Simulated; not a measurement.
According to PBE (plane waves, PAW), ZrO₂ in the monoclinic phase (P2_1/c; Zr on 4e, O on 4e, O on 4e) relaxes to a = 5.189 Å, b = 5.242 Å, c = 5.379 Å, β = 99.7°. Its formation energy from the elements is -3.40 eV/atom, with no fitted shifts.

The Kohn–Sham gap is 3.66 eV (indirect).

The cell was relaxed with PBE under the symmetry of its start. The run is not spin-polarised. The references are the lowest solids computed at this level, not always the standard phases (solids in place of the gases). Scalar-relativistic: spin–orbit coupling is off unless named, which matters more the heavier the elements.

Potentials: the earlier of the program's two PAW sets.
